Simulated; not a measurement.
Si in space group Fd-3m (No. 227; Si on 8a, Si on 32e, Si on 96g) under volume change, plane-wave PAW PBE, shape and atoms relaxed at each volume.

```json
[
 {"V (Å³/atom)": "21.444", "E − E(relaxed) (meV/atom)": "42.8", "P (GPa)": "7.04", "gap on the k-mesh (eV)": "0.36"},
 {"V (Å³/atom)": "22.151", "E − E(relaxed) (meV/atom)": "[?]", "P (GPa)": "[?]", "gap on the k-mesh (eV)": "[?]"},
 {"V (Å³/atom)": "22.858", "E − E(relaxed) (meV/atom)": "4.2", "P (GPa)": "1.98", "gap on the k-mesh (eV)": "0.50"},
 {"V (Å³/atom)": "23.565", "E − E(relaxed) (meV/atom)": "0.0", "P (GPa)": "0.00", "gap on the k-mesh (eV)": "0.54"},
 {"V (Å³/atom)": "24.272", "E − E(relaxed) (meV/atom)": "4.0", "P (GPa)": "-1.73", "gap on the k-mesh (eV)": "0.54"},
 {"V (Å³/atom)": "24.979", "E − E(relaxed) (meV/atom)": "[?]", "P (GPa)": "[?]", "gap on the k-mesh (eV)": "[?]"},
 {"V (Å³/atom)": "25.686", "E − E(relaxed) (meV/atom)": "31.7", "P (GPa)": "-4.40", "gap on the k-mesh (eV)": "0.56"}
]
```

Question: Some entries are withheld; supply them.

Answer: 
- 24.979, E − E(relaxed) (meV/atom): 14.9
- 24.979, P (GPa): -3.18
- 24.979, gap on the k-mesh (eV): 0.55
- 22.151, E − E(relaxed) (meV/atom): 17.9
- 22.151, P (GPa): 4.31
- 22.151, gap on the k-mesh (eV): 0.44

Question: What does a third-order Birch–Murnaghan fit give for V₀, B₀ and B′?

Answer: V₀ = 23.56 Å³/atom, B₀ = 61.3 GPa, B′ = 4.3.

Question: How does the gap respond to pressure, averaged over the whole volume range?

Answer: dE_g/d ln V ≈ 1.0 eV, so dE_g/dP = −(dE_g/d ln V)/B₀ ≈ -16 meV/GPa (for the gap sampled on this mesh). This is the slope of one straight line through all seven volumes; the response is not uniform: the gap falls clearly under compression and hardly changes under expansion.

The first step of the workflow began from a Materials Project structure, measured or hypothetical. Its sites differ from those of the usual phase in this space group: another structure type. It fills the same sites as the type-II silicon clathrate but isn't that phase in its usual, fully bonded form: the Si on 32e around each Si on 8a lie well beyond a normal Si–Si bond length. The bulk modulus and gap here shouldn't be taken for the clathrate's. The cell was relaxed with PBE under the symmetry of its start; its stability against distortions is not shown here.

Potentials: the earlier of the program's two PAW sets.
